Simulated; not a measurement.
Two states of FeAs

```
Fe As
1.0
     5.26201    2.63101    2.63101
     2.63101    5.26201    2.63101
     2.63101    2.63101    5.26201
Fe As
2 2
Direct
  0.00000 0.00000 0.00000
  0.50000 0.50000 0.50000
  0.25000 0.25000 0.25000
  0.75000 0.75000 0.75000
```

Single point with r2SCAN. Cutoff 500 eV, PAW datasets, 6×6×6 Γ-centred k mesh, fermi-dirac filling (width 0.0202 eV).

State A: Fe1 up, Fe2 down (collinear spin). State B: Fe1 up, Fe2 up (collinear spin).

Task: Compare the two self-consistent states.

Result: State A is lower by 50.2 meV an atom at zero smearing.

```tsv
state	free energy (meV/atom)	largest moment in a small sphere (μB)	net moment (μB/cell)	gap on mesh (eV)	pressure (GPa)	largest force (eV/Å)
A	0.0	3.39	0.00	metal	-5.7	0.00
B	50.5	3.15	6.20	metal	-8.5	0.06
```

Origin: a known structure type with other elements, at an estimated volume, so it need not be a known compound. Caveats: the k mesh is coarse if the cell is a metal; the state breaks the symmetry of the cell.

Run times: of two timed runs behind this (inputs of 4 atoms), the shorter took 57 s of wall time and the longer 2.6 min, on one thread (processor not recorded). The program was a development build.
